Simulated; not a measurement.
A sheet of Ge2H (diamond (111) sheet of 2 bilayers, P-3m1 in the vacuum cell, 6 atoms) under equal strain ε along x and y, atoms relaxed, PBE in a plane-wave PAW code. Strained cells keep size and symmetry, so the heights within the buckled bilayers relax, but rippling over a larger cell is not allowed; words on stability below refer to the unstrained layer.

```json
[
 {"ε (%)": "-4", "tension xx (N/m)": "?", "gap on the k-mesh (eV)": "?"},
 {"ε (%)": "-2", "tension xx (N/m)": "-2.38", "gap on the k-mesh (eV)": "0.87"},
 {"ε (%)": "0", "tension xx (N/m)": "0.00", "gap on the k-mesh (eV)": "0.59"},
 {"ε (%)": "2", "tension xx (N/m)": "1.96", "gap on the k-mesh (eV)": "0.35"},
 {"ε (%)": "4", "tension xx (N/m)": "3.54", "gap on the k-mesh (eV)": "0.14"}
]
```

Fit the shown tensions and predict the withheld one.

A parabola gives σ = -0.01 + 108.6ε + (-500)ε² N/m, whose slope estimates C11 + C12. At ε = -0.04 that is -5.15 N/m. The run itself gave -5.23 N/m.

Do the same for the gap, with a straight line.

E_g = 0.61 + (-12.15)ε eV gives 1.10 eV. The run gave 1.17 eV, so a line does not hold over the range.

The layer was typed in or built on a layer type; whether it exists free-standing was not checked. The PBE relaxation kept the symmetry of its start; its stability against distortions is not shown here. Spin–orbit coupling is left out wherever it is not named.

Potentials: the later of the program's two PAW sets.
